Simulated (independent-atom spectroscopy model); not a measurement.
# Electron backscattering and penetration of Ge

Material: Ge, density 5.32 g/cm³ (nominal value). Simulated by single-scattering Monte Carlo in a thick homogeneous target (6000 tracks per energy, so values carry statistical noise): Dirac partial-wave elastic cross sections of free atoms and continuous slowing down by the Joy-Luo formula, without straggling or secondary electrons. Tracks are followed down to 3 % of the beam energy or 100 eV, whichever is larger.

Input settings:

```yaml
task: "sem"
elements: ["Ge"]
counts: [1]
density: 5.32   # g/cm^3
beam_energy: [3, 20, 50]   # keV
tilt: 30   # deg
```

Beam tilt 30° from the normal.

```csv
beam (keV),backscatter coefficient,mean exit energy / beam energy,depth holding 99 % of tracks (nm),median deposition depth (nm),radius holding 90 % of exits (nm)
3,0.37,0.71,86,25,47
20,0.36,0.71,1700,510,1000
50,0.37,0.71,8000,2400,4700
```

Run: 1.7 s of CPU time on 1 thread of Intel(R) Xeon(R) Processor @ 2.60GHz (shared host), peak memory 0.87 GiB.
